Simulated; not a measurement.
VSb₂Se₄:
```xyz
7
Lattice="3.9958 0.0000 0.0000 -1.9979 3.4605 0.0000 0.0000 0.0000 46.0000" Properties=species:S:1:pos:R:3 pbc="T T F"
Se     0.0000     0.0000    27.9267
Sb     1.9979     1.1535    19.6237
Se     1.9979     1.1535    24.3353
Sb     0.0000     2.3070    26.3763
Se     0.0000     2.3070    21.6647
V      0.0000     0.0000    23.0000
Se     0.0000     0.0000    18.0733
```
The run is spin-polarised; directions of the spins, atom by atom: 0 0 0 0 0 ↑ 0.
Free-standing layer in the xy plane with vacuum along z and no interaction between images.

Relaxed with PBE.

All from PBE in a plane-wave PAW code, unless another level is named. Give the electronic character.

metallic.

Next, the work function?

4.12 eV.

Space group P-3m1 (MnBi2Te4-type). The layer was typed in or built on a layer type; whether it exists free-standing was not checked. The PBE relaxation kept the symmetry of its start; its stability against distortions is not shown here. Magnetic state: ferromagnetic, the only order run, not a proven ground state. The cell computed holds one magnetic atom, so no antiferromagnetic order was within reach. No Hubbard U is applied. The compound may be a true metal, but semilocal functionals without U, or a wrong spin order, can also close a gap. Scalar-relativistic: spin–orbit coupling is off unless named, which matters more the heavier the elements.

Potentials: the later of the program's two PAW sets.
